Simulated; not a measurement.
Na2Se:
```
CELL_PARAMETERS angstrom
      0.00000     3.42414     3.42414
      3.42414     0.00000     3.42414
      3.42414     3.42414     0.00000
ATOMIC_POSITIONS crystal
  Na 0.25000 0.25000 0.25000
  Na 0.75000 0.75000 0.75000
  Se 0.00000 0.00000 0.00000
```

Relaxed with PBE. Special points in fractions of this cell's reciprocal vectors: Γ (0.000, 0.000, 0.000); X (0.500, 0.000, 0.500); U (0.625, 0.250, 0.625); K (0.375, 0.375, 0.750); L (0.500, 0.500, 0.500); W (0.500, 0.250, 0.750).

### Question
List the band energies nearest the valence-band maximum at these points for PBE (plane waves, PAW).

### Answer
In eV from the valence-band maximum; about four levels below and three above (degenerate sets whole), none deeper than 8.9 eV; points with the same levels are listed once.

```tsv
k	below	above
Γ	0.00 0.00 0.00	2.01 6.98 6.98 6.98
X	-1.53 -0.51 -0.51	3.49 5.27 8.07
U	-1.29 -0.99 -0.40	4.18 5.83 7.39
L	-1.70 -0.16 -0.16	4.08 6.24 6.53 6.53
W	-1.08 -1.08 -0.63	4.54 6.50 6.64 6.64
```

Space group Fm-3m (anti-fluorite). The first step of the workflow began from a Materials Project structure, measured or hypothetical; the Crystallography Open Database files this formula in space group No. 225, but the cells were not matched. Whether it is the stable phase at ambient conditions was not checked. The cell was relaxed with PBE under the symmetry of its start; whether a distortion lowers the energy is not shown. Spin–orbit coupling is left out wherever it is not named.

Potentials: the later of the program's two PAW sets.
